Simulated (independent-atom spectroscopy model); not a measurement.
**X-ray reflectivity of GaP / Si**

Calculated: specular X-ray reflectivity by Parratt recursion with Névot-Croce roughness and Henke factors; no beam divergence or background; θ is the grazing angle of incidence, not 2θ. Photon energy 6930.3 eV; layers from the top.

```tsv
layer	density (g/cm³)	thickness (nm)	roughness of its top (nm)
GaP	3.8	17.7	0.91
Si	2.33	substrate	0.96
```

(θ (°), log₁₀ R): (0.100, -0.01), (0.150, -0.02), (0.200, -0.03), (0.250, -0.05), (0.300, -0.21), (0.350, -0.63), (0.400, -1.50), (0.450, -1.87), (0.500, -1.76), (0.550, -1.93), (0.600, -2.36), (0.650, -2.88), (0.700, -2.87), (0.750, -2.76), (0.800, -2.86), (0.850, -3.18), (0.900, -3.64), (0.950, -3.77), (1.000, -3.62), (1.050, -3.62), (1.100, -3.82), (1.150, -4.20), (1.200, -4.55), (1.250, -4.48), (1.300, -4.39), (1.350, -4.47), (1.400, -4.74), (1.450, -5.14), (1.500, -5.34), (1.550, -5.23), (1.600, -5.20), (1.650, -5.35), (1.700, -5.67), (1.750, -6.04), (1.800, -6.12), (1.850, -6.03), (1.900, -6.07), (1.950, -6.27), (2.000, -6.62), (2.050, -6.94), (2.100, -6.94), (2.150, -6.90), (2.200, -7.00), (2.250, -7.25), (2.300, -7.62), (2.350, -7.86), (2.400, -7.85), (2.450, -7.86), (2.500, -8.01), (2.550, -8.30)

The reflectivity stays below one half from 0.35° on. Away from its ends the grid shows 7 minima deeper than 0.02 in log₁₀ R, and log₁₀ R is -8.3 at 2.55°.
